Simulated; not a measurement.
Values for one crystal, relaxed and computed with DFT-PBEsol with PAW potentials; other levels are named.

- Volume per atom: 8.27 Å³
- Band gap: 4.55 eV (indirect)
- Formation energy from the elements (no fitted shifts): -1360 meV/atom
- Debye temperature from the elastic constants: 1210 K
- Hole effective mass, band 3 of 3 at the edge: 0.33 along [100], 0.25 along [110], 0.23 along [111] (mₑ)
- Zero-point energy: 90.5 meV/atom
- Static dielectric constant ε0 (ions relaxed, cell fixed): 18.4

Task: Which compound is it?
A. GaN, zinc blende
B. AlN, rock salt
C. MgZnO2, R-3m (Mg on 3a, Zn on 3b, O on 6c)
D. NaF, rock salt

Result: B, AlN, rock salt

Space group Fm-3m (rock salt). This is a known high-pressure phase of the composition, computed here at zero pressure and temperature. Symmetry was held in the PBEsol relaxation; phonons on a q-mesh show no instability. The volume moved by -16 % from the start of the relaxation. The references are the lowest solids computed at this level, not always the standard phases (solids in place of the gases).

Potentials: the later of the program's two PAW sets.
